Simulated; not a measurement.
A starting guess for AlB2W2:

```xyz
5
Lattice="1.5096 -5.7070 0.0000 1.5096 5.7070 0.0000 0.0000 0.0000 2.9902" Properties=species:S:1:pos:R:3 pbc="T T T"
Al     0.0000     0.0000     0.0000
W      1.5096     1.6771     1.4951
W      1.5096    -1.6771     1.4951
B      1.5096     3.3581     0.0000
B      1.5096    -3.3581     0.0000
```

Question: What pressure and largest force component does DFT-PBE with PAW potentials find here?

Answer: 32.7 GPa and 2.05 eV/Å.

Question: Cell and atoms are relaxed under the start's symmetry. What changes?

Answer: The volume grows by 9.1 % and the energy changes by -109 meV/atom; space group Cmmm. Structure at the end of this first relaxation, on a coarse k-mesh:
```xyz
5
Lattice="1.5429 -5.7991 0.0000 1.5429 5.7991 0.0000 0.0000 0.0000 3.1405" Properties=species:S:1:pos:R:3 pbc="T T T"
Al     0.0000     0.0000     0.0000
W      1.5429     1.6631     1.5703
W      1.5429    -1.6631     1.5703
B      1.5429     3.4111     0.0000
B      1.5429    -3.4111     0.0000
```

The start of the workflow was typed in or built on a structure type; neither database checked (COD, Materials Project) lists it. Its standing as an ambient phase is unchecked. The PBE relaxation kept the symmetry of its start; whether a distortion lowers the energy is not shown. No spin polarisation was allowed. Scalar-relativistic: spin–orbit coupling is off unless named, which matters more the heavier the elements.

Potentials: the later of the program's two PAW sets.
